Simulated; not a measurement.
CF₄ in space group C2/c (No. 15; F on 8f, C on 4e, F on 8f) at seven volumes, plane-wave PAW r²SCAN+D4, shape and atoms relaxed at each. One row is withheld.

| V (Å³/atom) | P (GPa) | gap on the k-mesh (eV) |
|---|---|---|
| 11.452 | 1.00 | 10.71 |
| 11.830 | 0.54 | 10.63 |
| 12.207 | ? | ? |
| 12.585 | 0.00 | 10.48 |
| 12.962 | -0.19 | 10.42 |
| 13.340 | -0.33 | 10.37 |
| 13.717 | -0.43 | 10.32 |

Q: Fit the shown pressures and predict the withheld one.

A: P = (3/2)B₀(x^(7/2) − x^(5/2))[1 + (3/4)(B′ − 4)(x − 1)] with x = (V₀/V)^(2/3). Least squares on the six rows gives V₀ = 12.566 Å³/atom, B₀ = 7.2 GPa, B′ = 8.71. At V = 12.207, x = 1.0195 and P = 0.24 GPa. The run itself gave 0.31 GPa. The cell shapes were relaxed only to a stress tolerance of 0.05 GPa, and the pressures don't fall quite smoothly with volume, so a miss of this size can be scatter in the runs and says little about the equation of state.

Q: Do the same for the gap.

A: A parabola in y = ln(V/V₀) gives E_g = 10.49 + (-2.2)y + (3)y² eV; at y = -0.0290 that is 10.55 eV. The run gave 10.55 eV.

The workflow started from an entry of the Crystallography Open Database (COD). Symmetry was held in the r²SCAN+D4 relaxation; whether a distortion lowers the energy is not shown. The substance is a gas or liquid at ambient conditions.

Potentials: the later of the program's two PAW sets.
